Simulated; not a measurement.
In plane-wave PAW PBE, Pd3Au in the Cu3Au type structure (Pm-3m) relaxes to a = 3.995 Å. Pd has 12 nearest neighbours from 2.83 Å (cuboctahedral); Au has 12 nearest neighbours from 2.83 Å (cuboctahedral). Against the elements it lies at -0.056 eV/atom, with no fitted shifts.

Electronic character: metallic (no gap).

The first step of the workflow began from a Materials Project structure, measured or hypothetical; the Crystallography Open Database copy checked does not list it. With Pd and Au taken as one species the cell has the higher symmetry Fm-3m, so it may be an ordered model of a mixed-site phase. Whether it is the stable phase at ambient conditions was not checked. Symmetry was held in the PBE relaxation; whether a distortion lowers the energy is not shown. No spin polarisation was allowed. The references are the lowest solids computed at this level, not always the standard phases. Scalar-relativistic: spin–orbit coupling is off unless named, which matters more the heavier the elements.

Potentials: the later of the program's two PAW sets.
